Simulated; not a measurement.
Fields on a plane of PbTe (rock salt)

```xyz
8
Lattice="12.9775 0.0000 0.0000 0.0000 4.5893 0.0000 0.0000 0.0000 4.5893" Properties=species:S:1:pos:R:3 pbc="T T T"
Te     8.1110     3.4419     3.4419
Te     4.8666     1.1473     1.1473
Te    11.3553     1.1473     1.1473
Te     1.6222     3.4419     3.4420
Pb    11.3552     3.4419     3.4426
Pb     1.6223     1.1473     1.1467
Pb     8.1111     1.1473     1.1480
Pb     4.8665     3.4419     3.4413
```

The slice is a {100} plane (indices of the conventional cell) through the point (0.625, 0.250, 0.250) (fractional), spanned by u = [010] and v = [001] in vectors of this cell: u (4.59 Å) and v (4.59 Å, at 90° to u). It covers one period; positions are fractions (u, v).

Atoms on it: Te at (0.50, 0.50); Pb at (0.00, 0.00).

Computed with r2SCAN+rVV10 (plane waves to 500 eV, PAW, scalar-relativistic). k mesh 3×7×7. Inside the PAW spheres the values are not all-electron values, and peaks at nuclei hang on which shells count as valence. PbTe was relaxed with its symmetry unable to fall. Spin-orbit coupling is left out, though Pb and Te are heavy. The relaxation of PbTe began in Pnma and ended in this group.

```
|%%%%%%##**==--::..              ..::--==**##%%%%|
|%%%%##**++==--::....          ....::--==++**##%%|
|####**++==--::::..................::::--==++**##|
|****++====--::::::..::::::::::..::::::--====++**|
|======----::::::::::::::::::::::::::::::----====|
|------::::::::::::--------------::::::::::::----|
|::::::::::::::------==========------::::::::::::|
|........::::::--====++++++++++====--::::::......|
|    ......::----==++**######**++==----::......  |
|      ..::::--==++**%%%%@@%%%%**++==--::::..    |
|      ..::::--==++##%%@@@@@@%%##++==--::::..    |
|      ..::::--==++##@@@@@@@@@@##++==--::::..    |
|      ..::::--==++##%%@@@@@@%%##++==--::::..    |
|      ..::::--==++**%%%%@@%%%%**++==--::::..    |
|    ......::----==++**######**++==----::......  |
|........::::::--====++++++++++====--::::::......|
|::::::::::::::------==========------::::::::::::|
|------::::::::::::--------------::::::::::::----|
|======----::::::::::::::::::::::::::::::----====|
|****++====--::::::..::::::::::..::::::--====++**|
|####**++==--::::..................::::--==++**##|
|%%%%##**++==--::....          ....::--==++**##%%|
|%%%%%%##**==--::..              ..::--==**##%%%%|
|@@%%%%##**==--::..              ..::--==**##%%%%|
```
Scale: ten equal steps from -1.37 (start of ' ') to 1.24 (end of '@'), in the order ' .:-=+*#%@'. Values: log₁₀ of the valence density in e/Å³. The map has 24 points along u (two characters each, u = 0 at the left) and 24 along v (v = 0 in the bottom row). The scale is logarithmic, as a density can span decades between atoms and voids.

```
|++##++  --%%@@%%++==::......::==++%%@@%%--  ++##|
|**++..  ++@@@@##++--::......::--++##@@@@++  ..++|
|      --##@@%%**==--::......::--==**%%@@##--    |
|::--++##@@@@##++==::..........::==++##@@@@##++--|
|%%%%@@@@@@##**==--::::::::::::::--==**##@@@@@@%%|
|@@@@@@%%##**++==------------------==++**##%%@@@@|
|%%%%##**++========++++******++++========++**##%%|
|**++++====----==++##%%%%%%%%%%##++==----====++++|
|====----::::--++##%%@@%%%%%%@@%%##++--::::----==|
|::::::::..::--++%%@@%%**++**%%@@%%++--::..::::::|
|::........::--**%%%%**==--==**%%%%**--::........|
|..........::--**%%%%++--::--++%%%%**--::........|
|::........::--**%%%%**==--==**%%%%**--::........|
|::::::::..::--++%%@@%%**++**%%@@%%++--::..::::::|
|====----::::--++##%%@@%%%%%%@@%%##++--::::----==|
|**++++====----==++##%%%%%%%%%%##++==----====++++|
|%%%%##**++========++++******++++========++**##%%|
|@@@@@@%%##**++==------------------==++**##%%@@@@|
|%%%%@@@@@@##**==--::::::::::::::--==**##@@@@@@%%|
|::--++%%@@@@##++==::..........::==++##@@@@%%++--|
|      --%%@@%%**==--::......::--==**%%@@%%--    |
|**++..  ++@@@@##++--::......::--++##@@@@++  ..++|
|++##++  --%%@@%%++==::......::==++%%@@%%--  ++##|
|  ++**  ::%%@@%%**==::::..::::==**%%@@%%::  **++|
```
Scale: ten equal steps from 0.000 (start of ' ') to 0.011 (end of '@'), in the order ' .:-=+*#%@'. Values: density of the lowest conduction band (whole band as if filled, smooth part) in e/Å³. The band is counted in this 8-atom cell, where the bands of the primitive cell are folded, so its density hangs on the choice of cell and lacks the crystal's cubic symmetry: on the Te–Pb bonds along the long axis it reaches about 0.025 e/Å³, more than anywhere on this plane. The map has 24 points along u (two characters each, u = 0 at the left) and 24 along v (v = 0 in the bottom row). 

- Density on the Te–Pb line (3.24 Å) at its density minimum, 1.7 Å from Te = 0.19 e/Å³
- ELF at that point = 0.3
- ELF maximum in the middle third of the Te–Pb line = 0.66, 1.3 Å from Te
